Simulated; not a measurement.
A relaxed structure of FeCo is spoiled in several ways and relaxed again each time (noise and exchanges are one random draw each; pressure is positive under compression). The numbers are results of PBEsol (plane waves to 420 eV, PAW, scalar-relativistic), not measurements.

Space group Pm-3m (No. 221); a = 2.800 Å, b = 2.800 Å, c = 2.800 Å, α = 90.00°, β = 90.00°, γ = 90.00°

```json
[
 {"atom": "Fe", "site": "1a", "symmetry": "m-3m", "x": "0.0000", "y": "0.0000", "z": "0.0000"},
 {"atom": "Co", "site": "1b", "symmetry": "m-3m", "x": "0.5000", "y": "0.5000", "z": "0.5000"}
]
```

One start gave a first pressure of +70.6 GPa and released 0.59 eV/atom. Which change was it?
A) deformed by the Cartesian strain tensor (xx, yy, zz, yz, xz, xy) = (-0.057, -0.100, -0.019, -0.041, -0.079, 0.013)
B) with every coordinate shifted by Gaussian noise of σ = 0.2 Å

A, deformed by the Cartesian strain tensor (xx, yy, zz, yz, xz, xy) = (-0.057, -0.100, -0.019, -0.041, -0.079, 0.013). All starts:

```csv
change,first pressure (GPa),first V (Å³/atom),released (eV/atom),moves,outcome,final group,E − E(parent) (eV/atom)
"deformed by the Cartesian strain tensor (xx, yy, zz, yz, xz, xy) = (-0.057, -0.100, -0.019, -0.041, -0.079, 0.013)",70.6,9.06,0.59,14,returns to the parent,Pm-3m,0.00
with every coordinate shifted by Gaussian noise of σ = 0.2 Å,6.9,10.98,0.18,6,returns to the parent,Pm-3m,0.00
```

First-step values come from each run's starting, coarser k-mesh (12×13×12, 12×12×12). Each cell has its own k-point mesh; energy differences are given only to the digits this allows. Spin states reached: ferromagnetic; spin orders were not searched systematically.
